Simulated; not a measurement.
**ThRh2, relaxed from a MoPt2-type start to space group I4/mmm (read at 0.02 Å)**

Method: PBEsol, scalar-relativistic; no spin polarisation; PAW, 420 eV, 12×12×12 k-mesh, Gaussian smearing of 0.05 eV. The datasets are the program's generated set soft_2.

```
Th Rh
1.0
    -1.81997    1.81997    4.16925
     1.81997   -1.81997    4.16925
     1.81997    1.81997   -4.16925
Th Rh
1 2
Direct
  0.00000 0.00000 0.00000
  0.67107 0.67107 0.00000
  0.32893 0.32893 0.00000
```

This is a trial structure; measured cells of the compound in the Crystallography Open Database are in space group P63/mmc.

The cell is relaxed to zero pressure at this level.

Path: Γ–X–P–N–Γ–M–S | S0–Γ | X–R | G–M, with Γ = (0.000, 0.000, 0.000), X = (0.000, 0.000, 0.500), P = (0.250, 0.250, 0.250), N = (0.000, 0.500, 0.000), M = (0.500, 0.500, -0.500), S = (0.298, 0.702, -0.298), S0 = (-0.298, 0.298, 0.298), R = (-0.095, 0.095, 0.500), G = (0.500, 0.500, -0.095) in reciprocal vectors of the calculation's cell.

Is it a metal or an insulator, and if it has a gap, where are the band edges on this path?

A metal: bands cross the Fermi level.

Levels between -5 and 2 eV from the Fermi level at the path's named points:
| point | below E_F (eV) | above E_F (eV) |
| --- | --- | --- |
| Γ | -4.03 -3.18 -3.16 -2.95 -1.94 -1.94 -1.88 -1.88 -1.29 -0.83 -0.60 | 1.76 |
| X | -4.75 -3.40 -2.92 -2.82 -2.59 -2.21 -1.51 -1.37 -1.03 -0.89 -0.85 -0.74 | 1.88 |
| P | -3.94 -3.52 -3.30 -3.30 -2.26 -2.18 -2.18 -1.62 -1.03 -0.89 -0.63 | 0.61 0.61 1.79 |
| N | -4.91 -3.94 -3.63 -3.44 -2.69 -2.54 -2.21 -1.99 -1.57 -0.70 -0.57 | 0.66 |
| M | -4.97 -4.97 -3.30 -3.16 -2.97 -2.95 -2.95 -1.88 -1.88 -1.53 -1.15 | 0.52 1.99 |
| S and S0 | -4.70 -4.16 -4.01 -3.62 -3.57 -3.21 -1.08 -0.95 -0.91 -0.83 -0.18 | 1.07 1.38 |
| R and G | -4.55 -3.42 -3.34 -2.82 -2.70 -2.29 -1.91 -1.40 -1.19 -1.10 -0.82 -0.03 |  |

Scalar-relativistic only: spin–orbit splittings of the heavy atoms' levels are missing.

Time and hardware: the PBEsol single point behind this (3 atoms in its input) took 9.8 s of wall time on 4 threads (processor not recorded). The program was a development build.
